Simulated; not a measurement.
CaI₂:
```
CaI2
1.0
    4.43298     0.00000     0.00000
   -2.21649     3.83907     0.00000
    0.00000     0.00000     6.92264
Ca I
1 2
Cartesian
  0.00000   0.00000   0.00000
  0.00000   2.55938   1.78221
  2.21649   1.27969   5.14042
```

The unnamed program at the PBE+D3(BJ) level (PAW) gives a gap of 3.42 eV without spin–orbit coupling, maximum at Γ, minimum at M.

Q: What happens when spin–orbit coupling is switched on?

A: The gap decreases by 0.30 eV, to 3.12 eV; maximum at Γ, minimum at M.

Q: Give the electron effective mass with spin–orbit coupling.

A: 0.33, 1.2, 3.1 mₑ (principal values).

Q: Give the hole effective mass with spin–orbit coupling.

A: 0.34, 0.88, 0.88 mₑ (principal values).

Space group P-3m1 (CdI2 type). The first step of the workflow began from a Materials Project structure, measured or hypothetical; the Crystallography Open Database files this formula in space group No. 164, but the cells were not matched. Its standing as an ambient phase is unchecked. The PBE+D3(BJ) relaxation kept the symmetry of its start; phonons on a q-mesh show no instability.

Potentials: the later of the program's two PAW sets.
